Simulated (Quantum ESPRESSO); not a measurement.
**How field gradients follow strain in SnH₈(NCl₃)₂ (Fm-3m)**

```yaml
crystal:
  lattice:
    - [0.00000, 4.99452, 4.99452]
    - [4.99452, 0.00000, 4.99452]
    - [4.99452, 4.99452, 0.00000]
  atoms:
    - { symbol: Sn, position: [0.00000, 0.00000, 0.00000] }
    - { symbol: H, position: [0.30926, 0.07222, 0.30926] }
    - { symbol: H, position: [0.69074, 0.92778, 0.69074] }
    - { symbol: H, position: [0.69074, 0.69074, 0.69074] }
    - { symbol: H, position: [0.30926, 0.30926, 0.30926] }
    - { symbol: H, position: [0.07222, 0.30926, 0.30926] }
    - { symbol: H, position: [0.92778, 0.69074, 0.69074] }
    - { symbol: H, position: [0.69074, 0.69074, 0.92778] }
    - { symbol: H, position: [0.30926, 0.30926, 0.07222] }
    - { symbol: N, position: [0.25000, 0.25000, 0.25000] }
    - { symbol: N, position: [0.75000, 0.75000, 0.75000] }
    - { symbol: Cl, position: [0.24490, 0.75510, 0.24490] }
    - { symbol: Cl, position: [0.75510, 0.24490, 0.75510] }
    - { symbol: Cl, position: [0.24490, 0.75510, 0.75510] }
    - { symbol: Cl, position: [0.75510, 0.24490, 0.24490] }
    - { symbol: Cl, position: [0.24490, 0.24490, 0.75510] }
    - { symbol: Cl, position: [0.75510, 0.75510, 0.24490] }
```
The geometry is a computed Materials Project entry, not a measured one. It is SnH8(NCl3)2 in Fm-3m; whether this form has been observed was not checked. Stability against distortions was not tested. Forces on the atoms reach 0.18 eV/Å at this level.

Isotropic strain: all lattice vectors are scaled together, so the volume changes by about three times as much; fractional positions kept.

Method: field gradients by the PAW reconstruction of the field gradient on a scalar-relativistic PBE ground state (a modified build of Quantum ESPRESSO, JTH datasets), 30 Ha, k-mesh 4×4×4 through Γ. Values are those of the named site's first atom. Cores are frozen. Against all-electron runs on small test molecules, this scheme's |Vzz| missed by −3 to +1 % on H, under 1 % on N, −3 to −9 % on Cl. Sn had no test against all-electron runs. Spin–orbit coupling is left out, a limit on Sn. The structure is static (0 K, no zero-point motion).

Unchanged cell: Vzz H (a.u.) = 0.322, Vzz Cl (a.u.) = 1.666.

### Question
How do these values move along the path (lattice scale factor: 0.98, 1.02)?

### Answer
| lattice scale factor | Vzz H (a.u.) | Vzz Cl (a.u.) |
|---|---|---|
| 0.98 | 0.370 | 1.564 |
| 1 | 0.322 | 1.666 |
| 1.02 | 0.279 | 1.761 |
